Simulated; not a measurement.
Input file:

```yaml
crystal:
  lattice:
    - [3.5368859685, 0.0, 0.0]
    - [0.0, 3.5368859685, 0.0]
    - [0.0, 0.0, 3.5368859685]
  atoms:
    - { symbol: Zn, position: [0.0, 0.0, 0.0] }
    - { symbol: Sb, position: [0.5, 0.5, 0.5] }
basis:
  ecutwfc: 420
kpoints:
  mp_grid: { grid: [12, 12, 12] }
hamiltonian:
  xc: pbesol
scf:
  occupations: { method: gaussian, width: 0.1 }
output:
  forces: true
  stress: true
  eigenvalues: true
  populations: true
```

Command:
```bash
dft run input.yaml --threads 1 --pin off --max-ram 1331MiB --backend cpu --events-out ev --progress --plain --runs-dir out
```

Level of theory: DFT PBEsol, scalar-relativistic, plane waves, PAW.

Part of what the program printed, abridged:

```
Pseudopotentials: kind: paw
Pseudopotential: Zn, paw, valence charge 12, recommended cutoff 420 eV (normal)
Pseudopotential: Sb, paw, valence charge 15, recommended cutoff 420 eV (normal)
Functional definition: PBEsol
Crystal: 2 atoms, lattice volume = 44.245 Å³
Basis set: ecut = 420 eV, 847 PW (Γ), exchange–correlation on 48×48×48 points (8 copies of the dense FFT grid, shifted against one another)
Bands: 18, of which v1, the nominal top of the filled ones, is band 14 counted from 1 (13 counted from 0)
Symmetry: 48 space group operations
Space group: Pm-3m (ITA 221), of the structure as read, at distance tolerance 3.5e-5 Å
k-points: 84 of 1728
Initial density: superposition of atomic densities (neutral atoms: chi_scale 0, normalization atom), corrected by the library's trained network
Initial wavefunctions: pseudopotential atomic-orbital guess
Functional: x = pbesol(κ = 0.804, μ = 0.12345679), c = pbesol(β = 0.046)
SCF iter   1: F=—  HF=-9688.509432 eV  |F-HF|=—  |Δ(HF+E_count)|=         —  Δρ=3.13e-3  dr2=2.40e-3  ethr=1.77e-3  ⟨swp⟩=5.3  Hψ=7418  notcnv=0
SCF iter   2: F=—  HF=-9688.507823 eV  |F-HF|=—  |Δ(HF+E_count)|=   1.61e-3  Δρ=1.12e-3  dr2=5.75e-4  ethr=8.90e-6  ⟨swp⟩=2.0  Hψ=2817  notcnv=0
SCF iter   3: F=—  HF=-9688.507578 eV  |F-HF|=—  |Δ(HF+E_count)|=   2.45e-4  Δρ=7.87e-4  dr2=1.99e-4  ethr=2.13e-6  ⟨swp⟩=2.0  Hψ=2549  notcnv=0
SCF iter   4: F=—  HF=-9688.507507 eV  |F-HF|=—  |Δ(HF+E_count)|=   7.10e-5  Δρ=1.35e-4  dr2=6.64e-6  ethr=7.36e-7  ⟨swp⟩=2.0  Hψ=2529  notcnv=0
SCF iter   5: F=—  HF=-9688.507524 eV  |F-HF|=—  |Δ(HF+E_count)|=   1.73e-5  Δρ=7.98e-5  dr2=3.54e-6  ethr=2.46e-8  ⟨swp⟩=2.0  Hψ=2615  notcnv=0
SCF iter   6: F=—  HF=-9688.507523 eV  |F-HF|=—  |Δ(HF+E_count)|=   8.44e-7  Δρ=7.65e-5  dr2=1.46e-6  ethr=1.31e-8  ⟨swp⟩=2.0  Hψ=2618  notcnv=0
SCF iter   7: F=—  HF=-9688.507522 eV  |F-HF|=—  |Δ(HF+E_count)|=   7.68e-7  Δρ=3.13e-5  dr2=2.52e-7  ethr=5.42e-9  ⟨swp⟩=2.9  Hψ=2618  notcnv=0
SCF iter   8: F=-9688.507522 eV  HF=-9688.507522 eV  |F-HF|=1.84e-8  |Δ(HF+E_count)|=   1.67e-7  Δρ=6.97e-6  dr2=1.17e-8  ethr=3.70e-10  ⟨swp⟩=6.2  Hψ=6154  notcnv=0
SCF 1 converged in 8 iterations: F = -9688.507522 eV  dr2 = 1.17e-8
SCF converged after 8 iterations
Free energy (F): -9688.507522 eV
Harris-Foulkes:  -9688.507522 eV  (|F-HF|=1.84e-8)
Internal energy: -9688.503969 eV  (E = F + TS)
E sigma→0 (E₀):  -9688.505746 eV
Entropy (-TS):   -0.003553 eV (-1.777 meV/atom)
Fermi energy:    10.465789 eV
--- Per-component energies (eV) ---
  E_band       = -111.350400
  E_kinetic    = 337.311892
  E_local      = -3057.544559  (includes V_loc(G=0)·N_el)
  E_nonlocal   = 977.479502
  E_hartree    = 1333.446362
  E_xc         = -272.774006
  E_vxc        = -148.474448  (∫ρ·V_xc dr)
  E_paw        = -6288.631087  (= ΣΔE_a)
  E_vpaw       = -887.007977  (= ΣTr[D̂ρ^β])
  E_aug_tail   = -0.000374  (compensation charges beyond the density's cutoff)
  E_ewald      = -2718.920910
  E_core_change = 1.129212  (= ΣΔE_core)
  E_smearing   = -0.003553  (= −TS)
--- Forces (eV/Å), atoms counted from 1 ---
  atom   1  Zn     0.00000000     0.00000000     0.00000000
  atom   2  Sb     0.00000000     0.00000000     0.00000000
--- Stress (GPa, compression-positive) ---
       -3.368835       0.000000       0.000000
        0.000000      -3.368835       0.000000
        0.000000       0.000000      -3.368835
  P = ⅓ Tr σ = -3.3688 GPa (-33.688 kbar)
--- Band table (eV; the first three rows and the last of 84) ---
  k-point 0: bands = ["-18.6202", "-18.6202", "-18.5795", "-18.5795", "-18.5795", "-1.4656", "3.3587", "3.3587", "3.5552", "3.5552", "3.5552", "10.5646", "10.5646", "10.5646", "10.7002", "15.3603", "15.3603", "21.3361"]
  k-point 1: bands = ["-18.6201", "-18.6174", "-18.5803", "-18.5803", "-18.5794", "-1.3889", "3.3604", "3.3649", "3.5467", "3.5467", "3.5554", "9.2706", "10.6578", "10.6578", "11.5973", "15.4234", "15.9780", "20.8277"]
  k-point 2: bands = ["-18.6198", "-18.6097", "-18.5824", "-18.5824", "-18.5792", "-1.1619", "3.3652", "3.3788", "3.5237", "3.5237", "3.5560", "7.7851", "10.9313", "10.9313", "12.1930", "15.6127", "17.4992", "19.7352"]
  k-point 83: bands = ["-18.6036", "-18.6036", "-18.6036", "-18.5544", "-18.5544", "3.1856", "3.1856", "3.1856", "3.4198", "3.6583", "3.6583", "8.6380", "8.6380", "8.6380", "10.1272", "10.9627", "10.9627", "10.9627"]
--- Löwdin populations: 2 sites ---
  site symbol q [e]
     0     Zn     11.1577
     1     Sb     15.5913
  spilling = 0.009300 (of n_electrons = 27.000000)
```

The calculation finished and met its thresholds.

Run time: the PBEsol single point behind this (2 atoms in its input) took 9.1 s of wall time on one thread (processor not recorded). The program was a development build.
